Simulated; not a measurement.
HfO2 (fluorite), relaxed and computed with several functionals (plane waves, PAW). Much of their spread follows the volume that each gives.

| functional | V (Å³/atom) | B₀ by P(V) fit (GPa) |
|---|---|---|
| PBEsol | 10.69 | 264 |
| PBE | 11.04 | 246 |
| HSE06 | 10.77 | 271 |
| LDA | 10.42 | 282 |
| r²SCAN | 10.79 | ? |

### Question
Fit a straight line to ln B₀ against ln V and predict the withheld value.

### Answer
Least squares on the 4 shown rows: ln B₀ = -2.26 × ln V + (10.944), with a scatter of 2 %. For r²SCAN this gives 262. The run itself gave 271, somewhat above the line. HSE06, with nearly the same volume and also 271, lies above it too: volume alone doesn't fix B₀, and a line through four points is only a rough guide.

Not the usual ambient phase: HfO2, fluorite. Unstable at this level: HfO2, fluorite with LDA. All cells were relaxed under the symmetry of their starts (and spin orders); stability against distortions was not tested throughout. Rows with no word on spin ran without spin polarisation. Spin–orbit coupling is left out wherever it is not named.

Potentials: the later of the program's two PAW sets.

The program is a plane-wave DFT code.
